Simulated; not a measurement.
A: Hf (hcp, Mg type), a = 3.1979 Å, b = 3.1979 Å, c = 5.0473 Å, α = 90.00°, β = 90.00°, γ = 120.00°
B: YSi2 (space group I4_1/amd), a = b = 3.986 Å, c = 14.476 Å, α = β = γ = 90.00°
C: AlN (wurtzite), a = b = 3.1067 Å, c = 4.9785 Å, α = β = 90.00°, γ = 120.00°
D: La₂O₃ (A-La2O3 type, space group P-3m1), a = b = 3.935 Å, c = 6.126 Å, α = β = 90.00°, γ = 120.00°

Scan: energy against volume (even scaling of the relaxed cell, symmetry kept). One method and one kind of scan serve all of them; meshes and ranges differ. All were relaxed with their symmetry unable to fall. Hf is run without spin polarisation. La2O3 is run without spin polarisation. Spin-orbit coupling is left out. The relaxation of YSi2 began in C2/c and ended in this group. This structure of YSi2 comes from the Materials Project and wasn't matched to a measured cell, so whether it has been observed is unchecked; the measured ambient cells at hand have space group No. 191. YSi2 is run without spin polarisation.

### Question
Put the candidates in order of bulk modulus at fixed cell shape (fitted), lowest first, for r2SCAN (plane waves to 500 eV, PAW, scalar-relativistic).

### Answer
B (91.6 GPa), A (111 GPa), D (128 GPa), C (211 GPa)

(A scan under strain: stresses follow from slopes of the energy per volume, elastic moduli from its curvatures.)
